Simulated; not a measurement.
# Field gradients of KAs₄BrO₆ from run to run

Cell of run 1: a structure deposited in the COD.

Space group P6/mmm (No. 191); a = 5.2570, c = 8.9550 Å, γ = 120.00°.

| site | Wyckoff | site symmetry | x | y | z |
| --- | --- | --- | --- | --- | --- |
| K | 1b | 6/mmm | 0.0000 | 0.0000 | 0.5000 |
| As | 4h | 3m. | 0.3333 | 0.6667 | 0.2080 |
| Br | 1a | 6/mmm | 0.0000 | 0.0000 | 0.0000 |
| O | 6i | 2mm | 0.5000 | 0.0000 | 0.3171 |

One atom of each set is listed.

Relaxed positions (PBE, cell held):

K (0.0000, 0.0000, 0.5000)
As (0.3333, 0.6667, 0.2050)
Br (0.0000, 0.0000, 0.0000)
O (0.5000, 0.0000, 0.3170)

All runs are DFT with the program (plane waves and PAW, scalar-relativistic unless spin–orbit coupling is named, Γ-centred meshes, Fermi–Dirac smearing where given) in this cell.

Run 1: PBE, atoms as given; 420 eV, 5×5×3 k-points, smearing 0.02 eV.
Run 2: PBE, atoms relaxed; 420 eV, 5×5×3 k-points, smearing 0.02 eV.
Run 3: r2SCAN, at the relaxed atoms; 500 eV, 5×5×3 k-points, smearing 0.02 eV.

```tsv
run	K V_zz (η)	As V_zz (η)	Br V_zz (η)	O V_zz (η)
1	1.16 (0.00)	-23.4 (0.00)	0.17 (0.00)	9.84 (0.84)
2	?	?	?	?
3	1.26 (0.00)	-24.9 (0.00)	0.57 (0.00)	-9.84 (0.97)
```

V_zz in 10²¹ V/m².

(1) Estimate the row of run 2.

Results:

(1) K: 1.15 (0.00); As: -23.2 (0.00); Br: -0.91 (0.00); O: 9.52 (0.99). It lies nearest to run 1, from whose tensors on these sites it differs by 1.08 at most (largest principal value of the difference, on Br). Taken one at a time, the functional (r2SCAN with its higher cutoff) moves the tensors on these sites by up to 1.72 (largest principal value of the change, on As), the positions of the atoms (as given or relaxed) by 1.08 (Br). On some sites the largest principal value moves to another axis from run to run, and the sign of V_zz can flip with it. On O η is near 1, so the change of sign is little more than a relabelling of axes.

In runs 1, 3 the atoms aren't at the calculated equilibrium (largest force 0.80, 0.89 eV/Å).

Time and hardware: 3 timed runs behind this (inputs of 12 atoms) took 16 to 43 s of wall time each, on one thread of Intel Xeon Platinum 8175M (Skylake/Cascade Lake). Launch command: `dft run input.yaml --threads 1 --pin off --max-ram 2560MiB --backend cpu --events-out ev --progress --plain --runs-dir out`. The hosts were shared, and the program was a development build.
